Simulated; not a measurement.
# Li₃LaTe and its competing phases

Method: DFT PBE, scalar-relativistic, plane waves, PAW. All cells share a 420 eV cutoff and Γ-centred k meshes spaced at most about 0.3 Å⁻¹ (about 0.25 or finer for metals, 2π included). No spin polarisation.

Energies over the elements count from the elements' standard structures at the same level, with no fitted energy shifts.

Temperature and zero-point effects are left out. Spin–orbit coupling, which can matter for Te, is left out. In LaTe Fm-3m an odd number of electrons in the primitive cell allows no gap without spin; a larger cell or a magnetic state could open one. The reference form of Te is held partly by dispersion forces, which this level lacks.

The competitors are the elements and 7 reference phases of this chemical system (from databases or known types, among them La2Te3, La3Te4, LaTe, LaTe2, LaTe3), relaxed at the same level; some compounds that the Crystallography Open Database lists aren't among them, so the margin is a lower bound.

The candidate was reached from: CsInBr3 type (P4mm).

```cif
data_structure
_symmetry_space_group_name_H-M 'P4mm'
_symmetry_Int_Tables_number 99
_cell_length_a 4.3540
_cell_length_b 4.3540
_cell_length_c 6.3919
_cell_angle_alpha 90.000
_cell_angle_beta 90.000
_cell_angle_gamma 90.000
_cell_volume 121.17
loop_
_atom_site_label
_atom_site_type_symbol
_atom_site_symmetry_multiplicity
_atom_site_Wyckoff_symbol
_atom_site_fract_x
_atom_site_fract_y
_atom_site_fract_z
_atom_site_occupancy
Li1 Li 2 c 0.00000 0.50000 0.41312 1
Li2 Li 1 a 0.00000 0.00000 0.13196 1
La1 La 1 b 0.50000 0.50000 0.90078 1
Te1 Te 1 a 0.00000 0.00000 0.70272 1
```

Question: Where does it stand against these competitors?

Answer: Not stable. Its formation energy is -0.560 eV/atom. The lowest competing mixture at this composition is this:

```json
{"phase": "Li", "space group": "-", "source": "element", "share of atoms": "0.6000", "ΔE_f (eV/atom)": "-0.0036"}
{"phase": "LaTe", "space group": "Fm-3m (No. 225)", "source": "Materials Project", "share of atoms": "0.4000", "ΔE_f (eV/atom)": "-1.589"}
```

The lowest database cell of Li (-0.0036) lies slightly below the reference, hence the non-zero entry.

The mixture lies at -0.638 eV/atom, and the candidate lies at least 78 meV/atom above it. The candidate matches no cell in the subsets of the Crystallography Open Database and the Materials Project at hand. Checks: imaginary modes on a 2×2×1 q mesh (to 54i cm⁻¹). So it is a saddle point, neither stable nor metastable.
